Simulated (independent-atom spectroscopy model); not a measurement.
Simulated ion backscattering from a thin film (Rutherford cross sections with L'Ecuyer screening, mean atomic weights, no energy loss or resonances); ideal resolution, and atoms about as light as the ion give no peak. Conditions: 2 MeV ⁷Li ions, scattering angle 170°.

Q: Which composition gives this spectrum?

| energy (keV) | relative intensity |
| --- | --- |
| 140 | 0.43 |
| 1211 | 100.0 |
| 1706 | 88.8 |

In this model the signal per atom, relative to the largest, is 0.00321 for the peak at 140, 0.133 for the peak at 1211, 1.00 for the peak at 1706.

A. Lu₂Fe₁₅C
B. Lu₂Fe₁₇C₃
C. LuFeC₂
D. Lu₂FeC₄

A: B. Assignments: 140 C, 1211 Fe, 1706 Lu. Intensity over signal per atom gives C 0.43/0.00321 ≈ 130, Fe 100.0/0.133 ≈ 750, Lu 88.8/1.00 ≈ 89, in the ratio 3 : 17 : 2.
